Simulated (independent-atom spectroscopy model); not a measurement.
X-ray reflectivity of BaTiO₃ / V / CeO₂ / SiO₂ / GaN

Simulated: specular X-ray reflectivity by Parratt recursion with Névot-Croce roughness and Henke factors; no beam divergence or background; θ is the grazing angle of incidence, not 2θ. Photon energy 6930.3 eV; layers from the top.

| layer | density (g/cm³) | thickness (nm) | roughness of its top (nm) |
| --- | --- | --- | --- |
| BaTiO₃ | 5.82 | 53.9 | 0.53 |
| V | 5.94 | 20 | 0.86 |
| CeO₂ | 6.41 | 13.8 | 0.81 |
| SiO₂ | 2.05 | 26.4 | 0.64 |
| GaN | 6.15 | substrate | 0.62 |

(θ (°), log₁₀ R): (0.060, -0.02), (0.070, -0.02), (0.080, -0.03), (0.090, -0.03), (0.100, -0.03), (0.110, -0.04), (0.120, -0.04), (0.130, -0.05), (0.140, -0.05), (0.150, -0.05), (0.160, -0.06), (0.170, -0.06), (0.180, -0.07), (0.190, -0.07), (0.200, -0.08), (0.210, -0.08), (0.220, -0.09), (0.230, -0.09), (0.240, -0.10), (0.250, -0.11), (0.260, -0.12), (0.270, -0.13), (0.280, -0.14), (0.290, -0.15), (0.300, -0.16), (0.310, -0.17), (0.320, -0.19), (0.330, -0.22), (0.340, -0.24), (0.350, -0.28), (0.360, -0.33), (0.370, -0.40), (0.380, -0.49), (0.390, -0.59), (0.400, -0.69), (0.410, -0.78), (0.420, -0.87), (0.430, -0.96), (0.440, -1.04), (0.450, -1.11)

The reflectivity stays below one half from 0.36° on. Away from its ends the grid shows no minima deeper than 0.02 in log₁₀ R, and log₁₀ R is -1.1 at 0.45°.
